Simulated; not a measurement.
# KH (Pm-3m) at 3 levels of theory

One geometry, relaxed with PBE; plane waves with PAW potentials, scalar-relativistic. No spin polarisation. Gaps are the least over mesh and band path; pressure is positive in compression, and isn't given for hybrids.

Space group Pm-3m (No. 221). a = 3.413 Å, b = 3.413 Å, c = 3.413 Å, α = 90.00°, β = 90.00°, γ = 90.00°
```json
{"atom": "K", "site": "1a", "symmetry": "m-3m", "x": "0.0000", "y": "0.0000", "z": "0.0000"}
{"atom": "H", "site": "1b", "symmetry": "m-3m", "x": "0.5000", "y": "0.5000", "z": "0.5000"}
```

| level | cutoff (eV) | k mesh | gap (eV) | pressure (GPa) |
| --- | --- | --- | --- | --- |
| PBE | 420 | 8×8×8 | 2.20 | 0.0 |
| r2SCAN | 500 | 8×8×8 | 2.75 | -0.7 |
| HSE06 | 420 | 6×6×6 | 3.13 | - |

The cell was found from a structure generator's guess, not taken from experiment.

Cost: 4 of the runs behind this (inputs of 2 atoms) took 5.9 s to 1.9 min of wall time each, on one thread of Intel Xeon 6975P-C (Granite Rapids). The hosts were shared, so the times are rough. The program was a development build.
